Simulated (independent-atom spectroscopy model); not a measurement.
Simulated ion backscattering from a thin film (Rutherford cross sections with L'Ecuyer screening, mean atomic weights, no energy loss or resonances); ideal resolution, and atoms about as light as the ion give no peak. Conditions: 2 MeV ⁷Li ions, scattering angle 150°.

**Question.** Which composition gives this spectrum?

| energy (keV) | relative intensity |
| --- | --- |
| 771 | 4.5 |
| 1550 | 50.6 |
| 1787 | 100.0 |

In this model the signal per atom, relative to the largest, is 0.0223 for the peak at 771, 0.253 for the peak at 1550, 1.00 for the peak at 1787.

A. ThSi₃Rh
B. Th₂Si₃Rh
C. ThSiRh
D. ThSi₂Rh₂

**Answer.** D. Assignments: 771 Si, 1550 Rh, 1787 Th. Intensity over signal per atom gives Si 4.5/0.0223 ≈ 200, Rh 50.6/0.253 ≈ 200, Th 100.0/1.00 ≈ 100, in the ratio 2 : 2 : 1.
